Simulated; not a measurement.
Relaxation: VRu3

Launch command:

```bash
dft run input.yaml --threads 2 --pin off --max-ram 2560MiB --backend cpu --events-out ev --progress --plain --runs-dir out
```

Input:

```yaml
crystal:
  lattice:
    - [0.0, 3.705367, 0.0]
    - [3.705367, 0.0, 0.0]
    - [1.852684, 1.852684, -3.779012]
  atoms:
    - { symbol: Ru, position: [0.5, 0.5, 0.0] }
    - { symbol: V, position: [0.0, 0.0, 0.0] }
    - { symbol: Ru, position: [0.75, 0.25, 0.5] }
    - { symbol: Ru, position: [0.25, 0.75, 0.5] }
  symmetry: { tolerance: 0.0003 }
kpoints:
  mp_grid: { grid: [8, 8, 8], shift: [0, 0, 0] }
magnetization:
  spin_polarized: false
scf:
  occupations: { method: cold, width: 0.0101 }
  lower_state_search: "off"
hamiltonian:
  pseudopotentials: { kind: paw }
  xc: pbe
basis:
  ecutwfc: 420
  fft_grid_basis: typed
relax:
  max_steps: 80
  cell: { p_target: 20.0 }
  f_tol: 0.03
output:
  forces: true
  stress: true
  eigenvalues: true
  bader: true
  populations: true
  elf: true
  write_potential: true
  volumetric_format: npy
  dos:
    e_range: [-12, 8]
    de: 0.05
    projected: { site_lists: { Ru: [Ru], V: [V] } }
checkpoint:
  read: saved_state
```

Origin of the cell: a known structure type with other elements, at an estimated volume, so it need not be a known compound.

The saved state is a converged single point of the same cell.

Excerpt of the output:

```
Pseudopotentials: kind: paw
Pseudopotential: Ru, paw, valence charge 16, recommended cutoff 420 eV (normal), Ru.paw
Pseudopotential: V, paw, valence charge 13, recommended cutoff 420 eV (normal), V.paw
Functional definition: PBE
  exchange = pbe_x(kappa = kappa, mu = beta*pi^2/3)
  correlation = pbe_c(beta = beta)
Crystal: 4 atoms, lattice volume = 51.885 Å³
Basis set: ecut = 420 eV, 1025 PW (Γ), exchange–correlation on 50×50×64 points (8 copies of the dense FFT grid, shifted against one another)
Bands: 37, of which v1, the nominal top of the filled ones, is band 31 counted from 1 (30 counted from 0)
Symmetry: 16 space group operations
Space group: I4/mmm (ITA 139), of the structure as read, at distance tolerance 1.1e-3 Å
[… 6 lines left out …]
Initial density: read from a saved state, or passed on in memory by an earlier SCF of this step, an earlier step, the calling program or the single point that the run made first
Functional: x = pbe(κ = 0.804, μ = 0.219515), c = pbe(β = 0.066725)
SCF iter   1: F=—  HF=-20548.546678 eV  Δρ=7.45e-3  dr2=2.61e-2
SCF iter   2: F=—  HF=-20548.545215 eV  S|Δr|=    0.00e0  Δρ=3.64e-3  dr2=6.60e-3
SCF iter   3: F=—  HF=-20548.544782 eV  S|Δr|=    0.00e0  Δρ=3.82e-4  dr2=6.25e-5
SCF iter   4: F=—  HF=-20548.544768 eV  S|Δr|=    0.00e0  Δρ=8.73e-5  dr2=5.15e-6
SCF iter   5: F=—  HF=-20548.544767 eV  S|Δr|=    0.00e0  Δρ=2.53e-5  dr2=3.15e-7
SCF iter   6: F=-20548.544767 eV  HF=-20548.544767 eV  S|Δr|=    0.00e0  Δρ=5.13e-6  dr2=8.24e-9
relax step   1: F+E_penalty+E_count = -20548.544767 eV  Δ(F+E_penalty+E_count) = +0.000e0 eV  max|allowed force component| = 2.776e-17 eV/Å  Δτ_max = 0.0000 Å  P = +17.960 GPa  Ω = 51.885 Å³ […]
relax step   2: F+E_penalty+E_count = -20548.475337 eV  Δ(F+E_penalty+E_count) = +6.943e-2 eV  max|allowed force component| = 5.551e-17 eV/Å  Δτ_max = 0.0000 Å  P = +21.928 GPa  Ω = 51.317 Å³ […]
relax step   3: F+E_penalty+E_count = -20548.510436 eV  Δ(F+E_penalty+E_count) = -3.510e-2 eV  max|allowed force component| = 6.072e-17 eV/Å  Δτ_max = 0.0000 Å  P = +20.017 GPa  Ω = 51.585 Å³ […]
relax step   4: F+E_penalty+E_count = -20548.510255 eV  Δ(F+E_penalty+E_count) = +1.813e-4 eV  max|allowed force component| = 5.551e-17 eV/Å  Δτ_max = 0.0000 Å  P = +20.022 GPa  Ω = 51.585 Å³  stress off target by 5.03e-2 GPa […]
relax step   5: F+E_penalty+E_count = -20548.510632 eV  Δ(F+E_penalty+E_count) = -3.774e-4 eV  max|allowed force component| = 3.469e-17 eV/Å  Δτ_max = 0.0000 Å  P = +19.999 GPa  Ω = 51.588 Å³ […]
relax step   6: F+E_penalty+E_count = -20548.510635 eV  Δ(F+E_penalty+E_count) = -3.344e-6 eV  max|allowed force component| = 3.469e-17 eV/Å  Δτ_max = 0.0000 Å  P = +19.999 GPa  Ω = 51.588 Å³  stress off target by 1.06e-3 GPa […]
SCF 6 converged in 4 iterations: F = -20548.510635 eV  dr2 = 1.63e-11
basis re-selected at this cell: Δ(F+E_penalty+E_count) = -3.344e-6 eV, ΔP = -0.000 GPa vs the last step (what re-selecting the basis moved, of the pressure what is left beyond the Pulay corre […]
SCF converged after 4 iterations
Stability not checked: this state was not tested for a lower state beside it, because cold or Methfessel-Paxton smearing, or corrected tetrahedra, fill the levels in a way that the test cannot read (fill_not_monotonic; […]
Free energy (F): -20548.510635 eV
Harris-Foulkes:  -20548.510635 eV  (|F-HF|=7.28e-12)
Internal energy: -20548.510378 eV  (E = F + TS)
E sigma→0 (E₀):  -20548.510550 eV
Entropy (-TS):   -0.000257 eV (-0.064 meV/atom)
Fermi energy:    23.031979 eV
--- Per-component energies (eV) ---
  E_band       = -241.366667
  E_kinetic    = 1889.423954
  E_local      = -4520.580628  (includes V_loc(G=0)·N_el)
  E_nonlocal   = 984.158465
  E_hartree    = 1578.682618
  E_xc         = -705.935782
  E_vxc        = -888.254747  (∫ρ·V_xc dr)
  E_paw        = -11495.458251  (= ΣΔE_a)
  E_vpaw       = -863.478730  (= ΣTr[D̂ρ^β])
  E_aug_tail   = -0.000316  (compensation charges beyond the density's cutoff)
  E_ewald      = -8278.800439
  E_smearing   = -0.000257  (= −TS)
  Σ components = -20548.510635   (vs F -20548.510635, Δ=0.00e0)
--- Forces (eV/Å), atoms counted from 1 ---
  atom   1  Ru    -0.000000     0.000000     0.000000
  atom   2  V      0.000000     0.000000     0.000000
  atom   3  Ru    -0.000000    -0.000000     0.000000
  atom   4  Ru     0.000000     0.000000    -0.000000
  max |Σ_I F_I| component: 6.94e-18 eV/Å
--- Stress (GPa, compression-positive) ---
       19.998943       0.000000      -0.000000
        0.000000      19.998943      -0.000000
       -0.000000      -0.000000      19.999756
  P = ⅓ Tr σ = 19.9992 GPa (199.992 kbar)
--- Relaxed structure (4 steps of the walk, 4 accepted, 2 SCFs on fresh bases) ---
  F+E_penalty+E_count = -20548.510635 eV   max|allowed force component| = 3.469e-17 eV/Å   (the final SCF, on the basis selected at the relaxed cell)
  cell:  # Å, volume = 51.5885 Å³
    - [-8.108e-15, 3.705608, 2.451e-7]
    - [3.705608, -8.108e-15, 2.451e-7]
    - [1.852804, 1.852804, -3.756937]
  atoms:
    - { symbol: Ru, position: [0.5, 0.5, 0.0] }
    - { symbol: V, position: [0.0, 0.0, 0.0] }
    - { symbol: Ru, position: [0.750000, 0.250000, 0.5] }
    - { symbol: Ru, position: [0.250000, 0.750000, 0.5] }
--- Löwdin populations: 4 sites ---
  site symbol       q [e]
     0     Ru     16.0091
     1      V     12.5744
     2     Ru     16.0214
     3     Ru     16.0214
  spilling = 0.006128 (of n_electrons = 61.000000)
--- Bader charges: 4 sites ---
  site symbol  charge [e]  shift [e]
     0     Ru     -0.3398     0.0013
     1      V      1.0670     0.0052
     2     Ru     -0.3636     0.0019
     3     Ru     -0.3636     0.0019
  estimated error of the sums over rays = 4.4e-4 e
```

The starting structure.

Space group I4/mmm (No. 139); the run's cell has a = 3.705 Å, b = 3.705 Å, c = 4.598 Å, α = 66.24°, β = 66.24°, γ = 90.00°. Shortest distances: Ru–Ru 2.62 Å, Ru–V 2.62 Å.

After:

Space group I4/mmm (No. 139); the run's cell has a = 3.706 Å, b = 3.706 Å, c = 4.580 Å, α = 66.14°, β = 66.14°, γ = 90.00°. Shortest distances: Ru–V 2.62 Å, Ru–Ru 2.62 Å.

```
Enthalpy lowered by     : 0.7 meV/atom
Volume change           : -0.57 %
Final pressure          : 20.00 GPa
Relaxation steps listed : 6
```

Caveats: no spin polarisation, so a magnetic state may lie lower; the relaxation held the start's symmetry, so the end may be a saddle point.

It ran for 60 s of wall time on 2 CPU thread(s) of a shared host, from a saved density.
